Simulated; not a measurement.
SiNi3 and its competing phases

The calculation used DFT PBE, scalar-relativistic, plane waves, PAW. All cells share a 420 eV cutoff and Γ-centred k meshes spaced at most about 0.3 Å⁻¹ (about 0.25 or finer for metals, 2π included). No spin polarisation.

Formation energies are uncorrected and refer to the elements' standard structures at the same level.

These are static total energies at zero pressure.

The competitors are the elements and 6 reference phases of this chemical system (from databases or known types: Si2Ni, Si2Ni3, Si3Ni, SiNi, SiNi2, SiNi3), relaxed at the same level; some compounds that the Crystallography Open Database lists (Si12Ni31) aren't among them, so the margin is a lower bound.

The candidate was reached from: random cell.

```cif
data_structure
_symmetry_space_group_name_H-M 'P-6m2'
_symmetry_Int_Tables_number 187
_cell_length_a 3.9086
_cell_length_b 3.9086
_cell_length_c 4.2014
_cell_angle_alpha 90.000
_cell_angle_beta 90.000
_cell_angle_gamma 120.000
_cell_volume 55.59
loop_
_atom_site_label
_atom_site_type_symbol
_atom_site_symmetry_multiplicity
_atom_site_Wyckoff_symbol
_atom_site_fract_x
_atom_site_fract_y
_atom_site_fract_z
_atom_site_occupancy
Si1 Si 1 a 0.00000 0.00000 0.00000 1
Ni1 Ni 1 e 0.66667 0.33333 0.00000 1
Ni2 Ni 1 b 0.00000 0.00000 0.50000 1
Ni3 Ni 1 d 0.33333 0.66667 0.50000 1
```

Question: Is it stable, and against what?

Answer: Not the lowest form: another structure of the same formula lies lower. Its formation energy is 0.348 eV/atom. The lowest competing phase at this composition is this:

| phase | space group | source | share of atoms | ΔE_f (eV/atom) |
| --- | --- | --- | --- | --- |
| SiNi3 | Pm-3m (No. 221) | COD | 1.0000 | -0.457 |

The candidate lies 0.80 eV/atom above this phase. Its margin to the true hull is at least that. The candidate matches no cell in the subsets of the Crystallography Open Database and the Materials Project at hand. A phase this far over the hull is unlikely to be made.
